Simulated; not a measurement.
MnF₂:
```
MnF2
1.0
    4.91598     0.00000     0.00000
    0.00000     5.80131     0.00000
    0.00000     0.00000     5.31904
Mn F
4 8
Direct
  0.50000   0.83124   0.75000
  0.50000   0.16876   0.25000
  0.00000   0.66876   0.25000
  0.00000   0.33124   0.75000
  0.27221   0.88988   0.08102
  0.72779   0.11012   0.91898
  0.22779   0.61012   0.58102
  0.77221   0.38988   0.41898
  0.77221   0.61012   0.91898
  0.22779   0.38988   0.08102
  0.72779   0.88988   0.41898
  0.27221   0.11012   0.58102
```
The run is spin-polarised; directions of the spins, atom by atom: ↑ ↑ ↓ ↓ 0 0 0 0 0 0 0 0.

Relaxed with PBEsol. Independent-particle spectrum: no excitons, no local fields, no scissors shift; 0.1 eV broadening; ε₁ of the summed bands alone.

Question: Tabulate the dielectric function from DFT-PBEsol with PAW potentials.

Answer: 

```tsv
E (eV)	ε₁ xx	ε₂ xx	ε₁ yy	ε₂ yy	ε₁ zz	ε₂ zz
0.0	2.91	0.00	2.79	0.00	2.83	0.00
0.4	2.92	0.00	2.80	0.00	2.84	0.00
0.8	2.95	0.00	2.83	0.00	2.87	0.00
1.2	3.02	0.00	2.88	0.00	2.92	0.00
1.6	3.13	0.00	2.97	0.00	3.01	0.00
2.0	3.35	0.00	3.12	0.00	3.17	0.00
2.4	3.83	0.05	3.47	0.02	3.54	0.03
2.8	5.66	1.99	4.68	1.16	4.23	1.66
3.2	1.24	1.68	1.88	1.40	2.53	1.63
3.6	2.81	0.77	2.75	0.77	2.68	0.53
4.0	3.45	1.90	3.02	1.61	2.89	1.56
4.4	0.82	1.34	1.42	1.05	1.56	0.84
4.8	2.12	0.42	2.31	0.35	2.54	0.48
5.2	2.25	0.93	2.44	0.75	2.43	0.70
5.6	1.95	0.24	2.28	0.24	2.37	0.30
6.0	2.50	0.15	2.71	0.23	2.80	0.27
6.4	3.01	0.40	3.14	0.28	3.19	0.37
6.8	3.33	0.64	3.53	0.66	3.72	0.59
7.2	3.21	1.99	3.91	1.65	3.69	1.91
7.6	2.97	1.67	3.23	2.09	3.70	2.11
8.0	2.68	1.69	2.56	2.41	2.63	2.41
8.4	2.97	2.13	2.29	2.17	2.60	2.90
8.8	2.54	2.93	2.47	2.62	1.87	2.84
9.2	1.33	2.88	1.73	3.11	1.33	3.27
9.6	0.63	2.02	0.66	2.13	1.01	2.32
10.0	0.88	1.46	0.69	1.58	0.45	1.80
10.4	1.13	1.43	0.98	1.43	0.80	1.28
10.8	1.11	1.23	1.09	1.19	0.99	1.12
11.2	1.18	1.15	1.19	1.12	1.15	1.03
11.6	1.43	1.18	1.47	1.18	1.45	1.08
12.0	1.37	1.31	1.39	1.41	1.44	1.32
```

Question: From ε at 4.2 eV (xx: 1.87 + 2.71i), find n, k, the normal reflectivity and the absorption coefficient.

Answer: n = 1.61, k = 0.843, R = 14 %, α = 2kE/ħc = 360000 cm⁻¹.

With all bands, ε∞ without local fields is 3.16 (xx), 3.04 (yy), 3.08 (zz). DFPT, with local fields, gives 3.14 (xx), 3.02 (yy), 3.06 (zz).

Space group Pbcn. The first step of the workflow began from a Materials Project structure, measured or hypothetical; the Crystallography Open Database copy checked does not list it. COD files the formula under space group No. 136. Whether it is the stable phase at ambient conditions was not checked. The cell was relaxed with PBEsol under the symmetry of its start, as lowered by the spin order; its stability against distortions is not shown here. Magnetic state: antiferromagnetic, chosen from 4 collinear starts compared on coarse meshes (ties went to the first, and starts can fall back to one state), not a proven ground state. No Hubbard U is applied.

Potentials: the earlier of the program's two PAW sets. The files were generated under PBE; for other functionals the program regenerates the frozen cores, and for LDA and PBEsol the local potential too.
